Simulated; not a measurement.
LaAsO4:
```xyz
24
Lattice="6.8378 0.0000 0.0000 0.0000 7.2981 0.0000 -5.0065 0.0000 6.8731" Properties=species:S:1:pos:R:3 pbc="T T T"
La    -0.1346     4.7655     1.9520
La     1.9659     2.5326     4.9211
La     4.4692     1.1165     1.4845
La    -2.6379     6.1817     5.3885
As     3.2122     4.8287     2.0892
As    -1.3810     2.4694     4.7838
As     1.1223     1.1797     1.3473
As     0.7090     6.1185     5.5257
O      2.0688     4.4155     3.2977
O     -0.2375     2.8827     3.5753
O      2.2658     0.7664     0.1388
O     -0.4345     6.5317     6.7343
O      4.1543     6.1323     2.6875
O     -2.3230     1.1658     4.1856
O      0.1803     2.4833     0.7491
O      1.6510     4.8149     6.1240
O     -0.3639     5.7522     4.2524
O      2.1951     1.5459     2.6207
O     -0.3081     2.1031     6.0572
O      2.1394     5.1950     0.8158
O      1.8753     0.0219     5.1839
O     -0.0440     7.2762     1.6892
O     -2.5473     3.6710     5.1257
O      4.3786     3.6271     1.7474
```

Relaxed with PBE. Special points in fractions of this cell's reciprocal vectors: Γ (0.000, 0.000, 0.000); Z (0.000, 0.500, 0.000); D (0.000, 0.500, 0.500); B (0.000, 0.000, 0.500); A (-0.500, 0.000, 0.500); E (-0.500, 0.500, 0.500); C2 (-0.500, 0.500, 0.000); Y2 (-0.500, 0.000, 0.000).

**Question.** List the band energies nearest the valence-band maximum at these points for PBE (plane waves, PAW).

**Answer.** In eV from the valence-band maximum; about four levels below and three above (degenerate sets whole), none deeper than 8.9 eV; points with the same levels are listed once.

| k | below | above |
|---|---|---|
| Γ | -0.38 -0.30 -0.16 -0.10 | 4.15 4.70 4.72 |
| Z | -0.30 -0.30 -0.13 -0.13 | 4.68 4.68 4.73 4.73 |
| D | -0.34 -0.34 -0.12 -0.12 | 4.71 4.71 4.76 4.76 |
| B | -0.40 -0.40 -0.12 -0.12 | 4.62 4.62 4.79 4.79 |
| A | -0.25 -0.25 -0.12 -0.12 | 4.63 4.63 4.72 4.72 |
| E | -0.24 -0.24 -0.16 -0.16 | 4.65 4.65 4.77 4.77 |
| C2 | -0.27 -0.27 -0.17 -0.17 | 4.68 4.68 4.77 4.77 |
| Y2 | -0.36 -0.30 -0.30 0.00 | 4.55 4.71 4.72 |

Space group P2_1/c. The first step of the workflow began from a Materials Project structure, measured or hypothetical; the Crystallography Open Database copy checked does not list it. Its standing as an ambient phase is unchecked. The cell was relaxed with PBE under the symmetry of its start; whether a distortion lowers the energy is not shown. Spin–orbit coupling is left out wherever it is not named.

Potentials: the earlier of the program's two PAW sets.
